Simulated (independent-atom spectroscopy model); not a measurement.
# Zr₂Ni: photoelectron survey

Material: Zr₂Ni, density 7.284 g/cm³ (from a cell in the Crystallography Open Database). Simulated survey. Each area is atoms × Dirac-Hartree-Slater cross section × dipole angular factor (unpolarised light) × TPP-2M mean free path, with flat transmission and tabulated elemental binding energies, so there are no chemical shifts. The TPP-2M gap parameter is set to 0, which shortens the paths if the solid is an insulator. Listed are full shells bound by more than 14 eV, with kinetic energy above 150 eV and area above 1 % of the strongest (a doublet is listed only if both partners pass the cuts on binding and kinetic energy, and then whole if its stronger partner passes 1 %); Auger lines and the 2s levels of N, O and F are left out, and shallow levels are bands in real solids.

Conditions: photon energy 1486.7 eV, 90° between source and analyser.

| binding energy (eV) | assignment | relative intensity |
| --- | --- | --- |
| 27.1 | Zr 4p3/2 | 16.0 |
| 28.5 | Zr 4p1/2 | 8.3 |
| 50.6 | Zr 4s | 8.9 |
| 66.2 | Ni 3p3/2 | 16.1 |
| 68.0 | Ni 3p1/2 | 8.3 |
| 110.8 | Ni 3s | 10.5 |
| 178.8 | Zr 3d5/2 | 80.4 |
| 181.1 | Zr 3d3/2 | 55.6 |
| 329.8 | Zr 3p3/2 | 100.0 |
| 343.5 | Zr 3p1/2 | 50.7 |
| 430.3 | Zr 3s | 41.2 |
| 852.7 | Ni 2p3/2 | 85.6 |
| 870.0 | Ni 2p1/2 | 43.3 |
| 1008.6 | Ni 2s | 28.5 |

Question: How do the shares of the listed intensity compare with the atomic fractions?

Answer: Zr: 65.2 % of the intensity, 66.7 % of the atoms; Ni: 34.8 % of the intensity, 33.3 % of the atoms. Subshell cross sections and mean free paths differ from peak to peak.
